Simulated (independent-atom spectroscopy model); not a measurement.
Calculated for a thin film: kinematic factor at the mean atomic weight, Rutherford cross section in the laboratory frame with L'Ecuyer screening, area = atoms × cross section. Energy loss, isotope splitting and nuclear resonances are left out, resolution is ideal, and atoms about as light as the ion give no peak. Conditions: 2 MeV ⁷Li ions, scattering angle 165°.

Problem. Which composition gives this spectrum?

```tsv
energy (keV)	relative intensity
1366	28.8
1642	38.0
1733	100.0
```

In this model the signal per atom, relative to the largest, is 0.173 for the peak at 1366, 0.571 for the peak at 1642, 1.00 for the peak at 1733.

A. CeGe₂Ir₂
B. CeGeIr
C. Ce₂Ge₅Ir₃
D. CeGe₃Ir

Solution. C. Assignments: 1366 Ge, 1642 Ce, 1733 Ir. Intensity over signal per atom gives Ge 28.8/0.173 ≈ 170, Ce 38.0/0.571 ≈ 67, Ir 100.0/1.00 ≈ 100, in the ratio 5 : 2 : 3.
